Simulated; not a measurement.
Settings compared: LiLa$_{2}$Ge$_{4}$B$_{2}$

Input:

```yaml
crystal:
  lattice:
    - [4.17866368, 0.00187137, -0.03437418]
    - [2.08457792, -10.61022067, -0.04788346]
    - [0.03623347, -0.01273617, -4.26322051]
  atoms:
    - { symbol: La, position: [0.168695, 0.66589, 0.00292] }
    - { symbol: La, position: [0.852845, 0.333026, 0.008404] }
    - { symbol: Ge, position: [0.045198, 0.900968, 0.459701] }
    - { symbol: Ge, position: [0.942978, 0.108518, 0.509605] }
    - { symbol: Ge, position: [0.419024, 0.114216, 0.988414] }
    - { symbol: Ge, position: [0.607723, 0.898109, 0.990685] }
    - { symbol: B, position: [0.265523, 0.424774, 0.516153] }
    - { symbol: B, position: [0.711721, 0.580873, 0.534354] }
    - { symbol: Li, position: [0.999867, 0.000277, 0.998664] }
kpoints:
  mp_grid: { grid: [5, 2, 4], shift: [0.5, 0.5, 0.5] }
magnetization:
  spin_polarized: false
scf:
  occupations: { method: fermi_dirac }
hamiltonian:
  pseudopotentials: { kind: paw }
  xc: pbesol
basis:
  ecutwfc: 420
output:
  forces: true
  stress: true
  eigenvalues: true
  write_density: true
  write_potential: true
  elf: true
  volumetric_format: npy
```

Launch command:

```bash
dft run input.yaml --threads 1 --pin off --max-ram 2560MiB --backend cpu --events-out ev --progress --plain --runs-dir out
```

Origin of the cell: a known structure type with other elements, at an estimated volume, so it need not be a known compound.

The smearing width isn't typed, so it takes its default of 0.1 eV.

Output of this run (shortened):

```
Pseudopotentials: kind: paw
Pseudopotential: La, paw, valence charge 11, recommended cutoff 420 eV (normal), La.paw
Pseudopotential: Ge, paw, valence charge 14, recommended cutoff 420 eV (normal), Ge.paw
Pseudopotential: B, paw, valence charge 3, recommended cutoff 420 eV (normal), B.paw
Pseudopotential: Li, paw, valence charge 3, recommended cutoff 420 eV (normal), Li.paw
Functional definition: PBEsol
  exchange = pbesol_x
  correlation = pbesol_c
Crystal: 9 atoms, lattice volume = 189.018 Å³
Basis set: ecut = 420 eV, 3655 PW (Γ), exchange–correlation on 60×150×60 points (8 copies of the dense FFT grid, shifted against one another)
Bands: 53, of which v1, the nominal top of the filled ones, is band 44 counted from 1 (43 counted from 0)
Symmetry: 1 space group operations
Space group: P1 (ITA 1), of the structure as read, at distance tolerance 5.7e-5 Å
k-points: 20 of 40 (time reversal used)
[… 11 lines left out …]
Initial density: superposition of atomic densities (neutral atoms: chi_scale 0, normalization atom), corrected by the library's trained network
Functional: x = pbesol(κ = 0.804, μ = 0.123457), c = pbesol(β = 0.046)
SCF iter   1: F=—  HF=-29841.640927 eV  Δρ=7.15e-3  dr2=6.68e-1
SCF iter   2: F=—  HF=-29841.593324 eV  Δρ=3.57e-3  dr2=1.87e-1
SCF iter   3: F=—  HF=-29841.579179 eV  Δρ=9.59e-4  dr2=3.10e-3
SCF iter   4: F=—  HF=-29841.579081 eV  Δρ=4.50e-4  dr2=1.82e-3
SCF iter   5: F=—  HF=-29841.578842 eV  Δρ=1.74e-4  dr2=1.65e-4
SCF iter   6: F=—  HF=-29841.578824 eV  Δρ=7.75e-5  dr2=2.83e-5
SCF iter   7: F=—  HF=-29841.578815 eV  Δρ=3.26e-5  dr2=4.75e-6
SCF iter   8: F=—  HF=-29841.578815 eV  Δρ=1.43e-5  dr2=1.76e-6
SCF iter   9: F=-29841.578814 eV  HF=-29841.578814 eV  Δρ=3.83e-6  dr2=5.83e-8
SCF 1 converged in 9 iterations: F = -29841.578814 eV  dr2 = 5.83e-8
SCF converged after 9 iterations
Free energy (F): -29841.578814 eV
Harris-Foulkes:  -29841.578814 eV  (|F-HF|=1.87e-8)
Internal energy: -29841.388998 eV  (E = F + TS)
E sigma→0 (E₀):  -29841.483906 eV
Entropy (-TS):   -0.189817 eV (-21.091 meV/atom)
Fermi energy:    8.723300 eV
--- Per-component energies (eV) ---
  E_band       = -733.108971
  E_kinetic    = 925.597522
  E_local      = -15031.951629  (includes V_loc(G=0)·N_el)
  E_nonlocal   = 1863.605437
  E_hartree    = 6766.287184
  E_xc         = -644.763933
  E_vxc        = -634.779098  (∫ρ·V_xc dr)
  E_paw        = -18737.368418  (= ΣΔE_a)
  E_vpaw       = -1388.157932  (= ΣTr[D̂ρ^β])
  E_aug_tail   = 0.001290  (compensation charges beyond the density's cutoff)
  E_ewald      = -4986.836637
  E_core_change = 4.040186  (= ΣΔE_core)
  E_smearing   = -0.189817  (= −TS)
  Σ components = -29841.578814   (vs F -29841.578814, Δ=0.00e0)
--- Forces (eV/Å), atoms counted from 1 ---
  atom   1  La     0.254860     0.323863     0.112396
  atom   2  La    -0.460528    -0.700775     0.021867
[… 2 lines left out …]
  atom   5  Ge     0.555991    -1.953794     0.082614
  atom   6  Ge    -1.622557     2.668976     0.032295
  atom   7  B     -0.073849    -1.821632    -0.006878
  atom   8  B      0.198260     1.811402     0.080435
  atom   9  Li     0.943297    -0.674434     0.601466
  max |Σ_I F_I| component: 5.23e-6 eV/Å
--- Stress (GPa, compression-positive) ---
       -4.542682      -1.180320       0.270663
       -1.180320       2.992957      -0.850626
        0.270663      -0.850626      -5.202480
  P = ⅓ Tr σ = -2.2507 GPa (-22.507 kbar)
```

The same input was run again with these changes:

1. `kpoints.mp_grid.grid` [5, 2, 4] → [2, 1, 1]
2. `scf.occupations.method` fermi_dirac → cold; `scf.occupations.width` default → 0.05; `scf.mixing.algorithm` default → msr1; `scf.mixing.beta` default → 0.2; `basis.ecutrho_ratio` default → 12
3. `scf.occupations.method` fermi_dirac → methfessel_paxton; `scf.occupations.width` default → 0.005; `accuracy` default → low; `kpoints.mp_grid.grid` [5, 2, 4] → [4, 2, 3]
4. `kpoints.mp_grid.grid` [5, 2, 4] → [2, 1, 2]; `hamiltonian.pseudopotentials` { kind: paw } → { kind: paw, source: jth }; `basis.xc_grid` default → 2

```csv
run,end,SCF iterations,P (GPa),max force component (eV/Å),moment (μB),ΔE(σ→0) (meV/atom)
base,converged,9,-2.25,3.885,–,0
1,converged,10,-5.87,5.262,–,-531.52
2,converged,9,-2.24,3.849,–,0.88
3,converged,9,-2.25,4.146,–,7.12
4,input refused,0,–,–,–,–
```

Energies are compared only where functional, datasets, charge and starting cell are the same.

Not properties of the system: run 1 (too coarse or loose: `kpoints.mp_grid.grid` = [2, 1, 1]), run 3 (too coarse or loose: `accuracy` = low, `kpoints.mp_grid.grid` = [4, 2, 3]).

Caveats of the base run: no moments, though an odd count or open d shells may carry them; no spin-orbit coupling, though heavy elements are present; the k mesh is coarse if the cell is a metal.

The base run ran for 17 s of wall time on 1 CPU thread(s) of a shared host, from the program's own first density.
